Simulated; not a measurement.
Data:

LaSe (rock salt)

```
LaSe
1.0
    0.00000     3.05326     3.05326
    3.05326     0.00000     3.05326
    3.05326     3.05326     0.00000
La Se
1 1
Direct
  0.00000   0.00000   0.00000
  0.50000   0.50000   0.50000
```

Equation-of-state scan: isotropic scaling of the cell above, V₀ being its volume. Symmetry pins the atoms to their sites.

The numbers are results of PBE (plane waves to 420 eV, PAW, scalar-relativistic), not measurements. k mesh 13×13×13 (Γ-centred), Fermi-Dirac smearing 0.05 eV. The energy includes the smearing's −TS. Stress and pressure are positive under compression. LaSe is run without spin polarisation. LaSe was relaxed with its symmetry unable to fall. ΔE is measured from the relaxed starting cell.

The scan covers V/V₀ from 0.840 to 1.160 in 9 points.

Task: What is the fitted pressure derivative B₀′?

Result: 4.6.

Task: What bulk modulus B₀ follows from a third-order Birch-Murnaghan fit?

Result: 68.4 GPa.

(A scan under strain: stresses follow from slopes of the energy per volume, elastic moduli from its curvatures.)
